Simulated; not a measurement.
# Ta₅C and its competing phases

These are results of an electronic-structure code, DFT PBE, scalar-relativistic, plane waves, PAW, not measurements. Settings: cutoff 420 eV, Γ-centred meshes spaced at most about 0.3 Å⁻¹, and about 0.25 Å⁻¹ or finer for metals (2π included), Gaussian smearing. No spin polarisation.

Formation energies are uncorrected and refer to the elements' standard structures at the same level.

These are static total energies at zero pressure. These runs have no spin–orbit coupling, which can matter for Ta. The reference form of C is held partly by dispersion forces, which this level lacks.

The competitors are the elements and 4 reference phases of this chemical system (from databases or known types: Ta2C, Ta3C2, Ta4C3, TaC), relaxed at the same level; other known phases may be missing.

The candidate was reached from: Be5Pd type (F-43m).

```cif
data_structure
_symmetry_space_group_name_H-M 'F-43m'
_symmetry_Int_Tables_number 216
_cell_length_a 7.6164
_cell_length_b 7.6164
_cell_length_c 7.6164
_cell_angle_alpha 90.000
_cell_angle_beta 90.000
_cell_angle_gamma 90.000
_cell_volume 441.82
loop_
_atom_site_label
_atom_site_type_symbol
_atom_site_symmetry_multiplicity
_atom_site_Wyckoff_symbol
_atom_site_fract_x
_atom_site_fract_y
_atom_site_fract_z
_atom_site_occupancy
Ta1 Ta 4 d 0.25000 0.25000 0.75000 1
Ta2 Ta 16 e 0.12333 0.37667 0.12333 1
C1 C 4 a 0.00000 0.00000 0.00000 1
```

Problem. Where does it stand against these competitors?

Solution. Not stable. Its formation energy is 1.437 eV/atom. The lowest competing mixture at this composition is this:

```csv
phase,space group,source,share of atoms,ΔE_f (eV/atom)
Ta,-,element,0.5000,-0.0011
Ta2C,P-3m1 (No. 164),COD,0.5000,-0.617
```

The lowest database cell of Ta (-0.0011) lies slightly below the reference, hence the non-zero entry.

The mixture lies at -0.309 eV/atom, and the candidate lies 1.75 eV/atom above it. The candidate matches no cell in the subsets of the Crystallography Open Database and the Materials Project at hand. The margin is far too high for a likely synthesis.
